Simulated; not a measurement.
In PBE in a plane-wave PAW code, Au₂S in the cubic phase (Pn-3m; S on 2a, Au on 4c) relaxes to a = 5.328 Å. S has 4 nearest neighbours from 2.31 Å (tetrahedral); Au has 2 nearest neighbours from 2.31 Å (linear). Against the elements it lies at -0.097 eV/atom, with no fitted shifts.

The Kohn–Sham gap is 1.98 eV (direct). The valence maximum lies at Γ and the conduction minimum at Γ.

The first step of the workflow began from a Materials Project structure, measured or hypothetical; the Crystallography Open Database files this formula in space group No. 224, but the cells were not matched. Its standing as an ambient phase is unchecked. The PBE relaxation kept the symmetry of its start; whether a distortion lowers the energy is not shown. The references are the lowest solids computed at this level, not always the standard phases. Spin–orbit coupling is left out wherever it is not named.

Potentials: the earlier of the program's two PAW sets.
